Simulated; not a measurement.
Q: NiGe in space group Pnma (No. 62; Ni on 4c, Ge on 4c) is relaxed with r²SCAN in a plane-wave PAW code. What lattice parameters of the conventional cell result?

A: a = 5.276 Å, b = 3.468 Å, c = 5.817 Å.

Q: Give the free coordinates with the occupied sites.

A: In one choice of origin and axes:

| atom | site | symmetry | x | y | z |
|---|---|---|---|---|---|
| Ni | 4c | .m. | 0.0050 | 0.2500 | 0.8062 |
| Ge | 4c | .m. | 0.1910 | 0.2500 | 0.4133 |

Q: Is it a metal or does it have a gap at this level?

A: No gap at this level.

The cell was relaxed with r²SCAN under the symmetry of its start. No spin polarisation was allowed. Spin–orbit coupling is left out wherever it is not named.

Potentials: the earlier of the program's two PAW sets. The files were generated under PBE; for other functionals the program regenerates the frozen cores, and for LDA and PBEsol the local potential too.
